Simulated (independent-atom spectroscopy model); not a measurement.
Monte Carlo simulation with 6000 electron tracks, free-atom Dirac elastic cross sections and the Joy-Luo stopping power; no straggling, secondaries or channelling. Densities come from database cells, mostly DFT-relaxed, and some compounds are hypothetical. Beam energy 20 keV, normal incidence.

Task: Which material comes closest to a target of 0.36 for backscatter coefficient?
A. Ca₂Ni₃Ge₂ (5.253 g/cm³)
B. Hf₅FeSb₂ (11.931 g/cm³)
C. LiPrO₂ (5.908 g/cm³)
D. Li₃NbV₂O₆ (4.404 g/cm³)

Result: C. The values are Li₃NbV₂O₆ 0.22; Ca₂Ni₃Ge₂ 0.29; LiPrO₂ 0.37; Hf₅FeSb₂ 0.45.

Timing: 4 timed runs behind this (inputs of 14 to 24 atoms) took 1.6 to 2.6 s of wall time each, on one thread of Intel Xeon at 2.6 GHz (Ice Lake). The hosts were shared, so the times are rough.
